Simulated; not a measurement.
ZnInGaO₄:
```
ZnInGaO4
1.0
    1.65755     0.95699     8.58412
   -1.65755     0.95699     8.58412
    0.00000    -1.91397     8.58412
Zn In Ga O
1 1 1 4
Cartesian
  0.00000   0.00000   5.63178
  0.00000   0.00000   0.07588
  0.00000   0.00000  20.27050
  0.00000   0.00000   7.59975
  0.00000   0.00000  18.31601
  0.00000   0.00000   3.12031
  0.00000   0.00000  22.24289
```

Relaxed with PBEsol. Independent-particle spectrum: no excitons, no local fields, no scissors shift; 0.1 eV broadening; ε₁ of the summed bands alone.

### Question
Tabulate the dielectric function from PBEsol in a plane-wave PAW code.

### Answer


```
E (eV)  ε₁ xx  ε₂ xx  ε₁ zz  ε₂ zz
------  -----  -----  -----  -----
0.0      4.51   0.00   4.53   0.00
0.5      4.55   0.00   4.57   0.00
1.0      4.76   0.00   4.72   0.00
1.5      4.81   0.50   5.13   0.07
2.0      4.74   0.52   5.42   1.16
2.5      4.95   0.58   4.86   1.51
3.0      5.12   1.11   4.53   1.60
3.5      4.96   1.47   4.34   1.62
4.0      4.67   1.76   4.31   1.62
4.5      4.60   1.79   4.30   1.81
5.0      4.73   1.97   4.32   2.00
5.5      4.53   2.40   4.44   2.68
6.0      4.25   2.32   3.56   2.37
6.5      4.81   2.74   3.81   2.68
7.0      3.92   4.14   3.53   3.00
7.5      3.67   3.21   3.44   2.99
8.0      3.46   3.80   2.80   3.10
8.5      3.42   4.33   2.59   2.65
9.0      1.66   4.57   2.87   3.14
9.5      1.43   4.24   2.19   3.68
10.0     1.44   3.47   2.09   3.53
10.5     1.77   3.28   2.53   2.38
11.0     1.34   3.42   2.27   3.31
11.5     1.24   3.39   1.86   4.29
12.0     0.48   3.74   1.29   3.59
```

### Question
From ε at 2.6 eV (xx: 5.06 + 0.65i), find n, k, the normal reflectivity and the absorption coefficient.

### Answer
n = 2.25, k = 0.144, R = 15 %, α = 2kE/ħc = 38000 cm⁻¹.

With all bands, ε∞ without local fields is 4.76 (xx = yy), 4.76 (zz). DFPT, with local fields, gives 4.63 (xx = yy), 4.61 (zz).

Space group R3m. Symmetry was held in the PBEsol relaxation. Spin–orbit coupling is left out wherever it is not named.

Potentials: the earlier of the program's two PAW sets. The files were generated under PBE; for other functionals the program regenerates the frozen cores, and for LDA and PBEsol the local potential too.
